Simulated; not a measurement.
## Ba₃Al₃N₅: Quadrupolar parameters

The cell is a computed structure from the Materials Project (it need not be an observed phase), taken as it stands.

Space group P-1 (No. 2); a = 5.9497, b = 7.6352, c = 8.8767 Å, α = 108.79°, β = 100.95°, γ = 96.57°.

| site | Wyckoff | site symmetry | x | y | z |
| --- | --- | --- | --- | --- | --- |
| Ba1 | 2i | 1 | 0.8108 | 0.4271 | 0.6099 |
| Ba3 | 2i | 1 | 0.6661 | 0.8570 | 0.8802 |
| Ba5 | 2i | 1 | 0.6611 | 0.6608 | 0.2159 |
| Al7 | 2i | 1 | 0.9162 | 0.3198 | 0.9772 |
| Al9 | 2i | 1 | 0.6980 | 0.9702 | 0.5798 |
| Al11 | 2i | 1 | 0.0989 | 0.8920 | 0.7076 |
| N13 | 2i | 1 | 0.9359 | 0.1114 | 0.7808 |
| N15 | 2i | 1 | 0.8213 | 0.7444 | 0.5444 |
| N17 | 2i | 1 | 0.7811 | 0.5160 | 0.9219 |
| N19 | 2i | 1 | 0.3694 | 0.9520 | 0.6100 |
| N21 | 2i | 1 | 0.1869 | 0.7821 | 0.8699 |

One atom of each set is listed.

Method: Kohn–Sham DFT, r2SCAN, plane waves and PAW, scalar-relativistic, 500 eV cutoff, Γ-centred 5×4×4 k-points, Fermi–Dirac smearing 0.02 eV.

V_zz is the principal component of the electric field gradient with the largest magnitude, η = (V_xx − V_yy)/V_zz and C_Q = eQV_zz/h.

¹³⁵Ba: I = 3/2, Q = 153.0 mb; Al-27: I = 5/2, Q = 146.6 mb; ¹⁴N: I = 1, Q = 20.44 mb. Q values from Pyykkö, Mol. Phys. 116, 1328 (2018).

```json
{"site": "Ba1", "atoms": "2", "first shell": "6 N at 2.66–3.32 Å; also 5 Al at 3.26–3.57 Å, 4 Ba at 3.47–3.69 Å, 1 N at 3.67 Å", "V_zz (10²¹ V/m²)": "22.5", "η": "0.73", "C_Q (MHz)": "83.3"}
{"site": "Ba3", "atoms": "2", "first shell": "8 N at 2.82–3.38 Å; also 6 Al at 3.09–3.51 Å, 3 Ba at 3.58–3.75 Å", "V_zz (10²¹ V/m²)": "13.94", "η": "0.60", "C_Q (MHz)": "51.6"}
{"site": "Ba5", "atoms": "2", "first shell": "5 N at 2.67–2.91 Å", "V_zz (10²¹ V/m²)": "-23.7", "η": "0.98", "C_Q (MHz)": "-87.7"}
{"site": "Al7", "atoms": "2", "first shell": "4 N at 1.93–1.98 Å", "V_zz (10²¹ V/m²)": "-1.52", "η": "0.35", "C_Q (MHz)": "-5.39"}
{"site": "Al9", "atoms": "2", "first shell": "4 N at 1.91–2.02 Å", "V_zz (10²¹ V/m²)": "1.97", "η": "0.88", "C_Q (MHz)": "6.98"}
{"site": "Al11", "atoms": "2", "first shell": "4 N at 1.91–2.04 Å", "V_zz (10²¹ V/m²)": "-1.67", "η": "0.76", "C_Q (MHz)": "-5.92"}
{"site": "N13", "atoms": "2", "first shell": "3 Al at 1.95–2.02 Å; also 3 Ba at 2.79–3.32 Å", "V_zz (10²¹ V/m²)": "-2.53", "η": "0.65", "C_Q (MHz)": "-1.25"}
{"site": "N15", "atoms": "2", "first shell": "2 Al at 1.91–1.93 Å, angle 88°; also 4 Ba at 2.66–3.17 Å", "V_zz (10²¹ V/m²)": "2.16", "η": "0.32", "C_Q (MHz)": "1.07"}
{"site": "N17", "atoms": "2", "first shell": "2 Al at 1.93–1.94 Å, angle 88°; also 4 Ba at 2.67–2.88 Å", "V_zz (10²¹ V/m²)": "2.02", "η": "0.33", "C_Q (MHz)": "1.000"}
{"site": "N19", "atoms": "2", "first shell": "3 Al at 1.95–2.04 Å; also 3 Ba at 2.86–3.03 Å", "V_zz (10²¹ V/m²)": "1.85", "η": "0.94", "C_Q (MHz)": "0.915"}
{"site": "N21", "atoms": "2", "first shell": "2 Al at 1.91–1.93 Å, angle 146°; also 4 Ba at 2.82–3.23 Å", "V_zz (10²¹ V/m²)": "-1.67", "η": "0.36", "C_Q (MHz)": "-0.826"}
```

Without spin–orbit coupling (the program notes it for Ba) the gradients can shift by some per cent, and by up to a factor of two, as the program warns. With these PAW files V_zz is typically within 2 to 3 % of all-electron values, but misses above 10 % occur on Al. Where η is near 1 the sign of V_zz means little.

The run behind this (22 atoms in its input) took 3.3 min of wall time on 2 threads of Arm Neoverse V1, with a peak memory of 2.2 GiB. Launch command: `dft run input.yaml --threads 2 --pin off --max-ram 5120MiB --backend cpu --events-out ev --progress --plain --runs-dir out`. The host was shared with other jobs. The program was a development build.
